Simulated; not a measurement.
Method: DFT PBE, scalar-relativistic, plane waves, PAW. All cells share a 420 eV cutoff and Γ-centred k meshes spaced at most 0.3 Å⁻¹ (0.19 for metals, 2π included).

Temperature and zero-point effects are left out. The comparison covers the computed candidates alone. No run is spin-polarised.

**Question.** Order these relaxed structures of ZnO2 by energy, lowest first, with the energy over the lowest of them.
A. Space group Pa-3 (No. 205), cubic, a = 4.949 Å. Zn has 6 O at 2.13 Å; O has 1 O at 1.49 Å.
B. Space group Pnma (No. 62), orthorhombic, a = 9.983 Å, b = 3.203 Å, c = 3.921 Å. Around Zn lie 6 O at 2.11–2.14 Å; O on Wyckoff site c (4 atoms of the primitive cell) is coordinated by 1 O at 1.49 Å; around O on Wyckoff site c (4 atoms of the primitive cell) lie 1 O at 1.49 Å.

**Answer.** A (0 meV/atom), B (32 meV/atom).

Time and hardware: 5 of the runs behind this took 19 s to 7.9 min of wall time each (median 60 s), on 1 to 2 threads of various Arm Neoverse and Intel Xeon processors (where recorded). Some shared hosts; development build.
